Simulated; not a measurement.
Here is the system:

BeS:
```cif
data_Be4S4
_chemical_formula_sum 'S4 Be4'
_space_group_name_H-M_alt 'Fm-3m'
_space_group_IT_number 225
_space_group_name_Hall '-F 4 2 3'
_cell_length_a 4.58955
_cell_length_b 4.58955
_cell_length_c 4.58955
_cell_angle_alpha 90.000
_cell_angle_beta 90.000
_cell_angle_gamma 90.000
loop_
_atom_site_label
_atom_site_type_symbol
_atom_site_symmetry_multiplicity
_atom_site_Wyckoff_symbol
_atom_site_fract_x
_atom_site_fract_y
_atom_site_fract_z
_atom_site_occupancy
S1 S 4 a 0.00000 0.00000 0.00000 1
Be1 Be 4 b 0.50000 0.50000 0.50000 1
```
(The calculation used a cell of 2 atoms; values per cell refer to that cell.)

This is the PBEsol-relaxed structure.

**Question.** All from DFT-PBEsol with PAW potentials, unless another level is named. Estimate the electronic dielectric constant ε∞ (DFPT).

**Answer.** 9.20.

**Question.** Next, the Born charges (a third of the trace)?

**Answer.** S -2.84, Be +2.84 e.

The start of the workflow was typed in or built on a structure type; neither database checked (COD, Materials Project) lists it. COD files the formula under space group No. 216, so this cell is another polymorph or a model. Whether it is the stable phase at ambient conditions was not checked. Symmetry was held in the PBEsol relaxation. At this level the phase is dynamically unstable (imaginary phonons).

Potentials: the earlier of the program's two PAW sets. The files were generated under PBE; for other functionals the program regenerates the frozen cores, and for LDA and PBEsol the local potential too.
